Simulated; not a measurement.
**Two inputs for Ca4RuN4**

Cell: a Materials Project structure (computed, not necessarily an observed phase).

```cif
data_Ca4RuN4
_symmetry_space_group_name_H-M 'P-1'
_symmetry_Int_Tables_number 2
_cell_length_a 6.0524
_cell_length_b 6.0730
_cell_length_c 8.6364
_cell_angle_alpha 87.604
_cell_angle_beta 70.233
_cell_angle_gamma 69.379
loop_
_atom_site_label
_atom_site_type_symbol
_atom_site_symmetry_multiplicity
_atom_site_Wyckoff_symbol
_atom_site_fract_x
_atom_site_fract_y
_atom_site_fract_z
Ca1 Ca 2 i 0.7349 0.7832 0.8455
Ca3 Ca 2 i 0.1914 0.7274 0.0188
Ca5 Ca 2 i 0.0595 0.7339 0.4312
Ca7 Ca 2 i 0.5719 0.2096 0.3793
Ru Ru 2 i 0.6147 0.7009 0.2432
N11 N 2 i 0.3016 0.9821 0.3832
N13 N 2 i 0.7314 0.9448 0.1099
N15 N 2 i 0.4192 0.5212 0.2024
N17 N 2 i 0.1715 0.5037 0.6616
```

One atom of each set is listed.

Reference run. Method: Kohn–Sham DFT, PBE, plane waves and PAW, scalar-relativistic, collinear spin, 420 eV cutoff, Γ-centred 6×6×4 k-points, Fermi–Dirac smearing 0.05 eV. Start moments as typed (μB): 2 on each Ru, none on the rest.

(1) The input is changed as follows: `basis.ecutwfc`: not typed → 350 eV; `scf.convergence.dr2_threshold`: not typed → 1e-05. What happens to V_zz (10²¹ V/m²) and η?

Answers

(1) 

| site | V_zz reference | η reference | V_zz changed | η changed |
| --- | --- | --- | --- | --- |
| Ca1 | -2.22 | 0.33 | -2.23 | 0.33 |
| Ca3 | -4.69 | 0.98 | -4.69 | 0.98 |
| Ca5 | 5.59 | 0.76 | 5.58 | 0.76 |
| Ca7 | 3.63 | 0.52 | 3.64 | 0.52 |
| Ru | 18.56 | 0.27 | 18.53 | 0.28 |
| N11 | 4.53 | 0.65 | 4.46 | 0.64 |
| N13 | -3.74 | 0.34 | -3.67 | 0.34 |
| N15 | -3.82 | 0.89 | -3.75 | 0.90 |
| N17 | 1.19 | 0.89 | 1.17 | 0.89 |

The largest change of V_zz is on N13, from -3.74 to -3.67. In per cent, |V_zz| changes by 0 on Ca, 0 on Ru, -2 to -1 on N (all sites that start above 2). SCF iterations: 18 and 16. New warnings: cutoff below recommended, force scf threshold loose, stress scf threshold loose. In the changed run the cutoff of 350 eV lies below the one recommended for these PAW files and the SCF threshold is loose, yet the gradients stay close to the reference.

On the reference run: The largest force is 0.3 eV/Å, so the atoms aren't at the calculated equilibrium and relaxing them would move these values. With no gap above 0.1 eV, as in a metal, the gradients can converge slowly in k. Without spin–orbit coupling (the program notes it for Ru) the gradients can shift by some per cent, and by up to a factor of two, as the program warns. With these PAW files V_zz is typically within 2 to 3 % of all-electron values, but misses above 10 % occur on Ru. Semilocal functionals make gaps too small and can close them, so the real compound need not be a metal. The start moments die out, and the run ends without spin.

Timing: of two timed runs behind this (inputs of 18 atoms), the shorter needed 4.3 min of wall time and the longer 6.5 min, on 2 threads of Arm Neoverse V2. Launch command: `dft run input.yaml --threads 2 --pin off --max-ram 5120MiB --backend cpu --events-out ev --progress --plain --runs-dir out`. The hosts were shared, so the times are rough. The program was a development build.
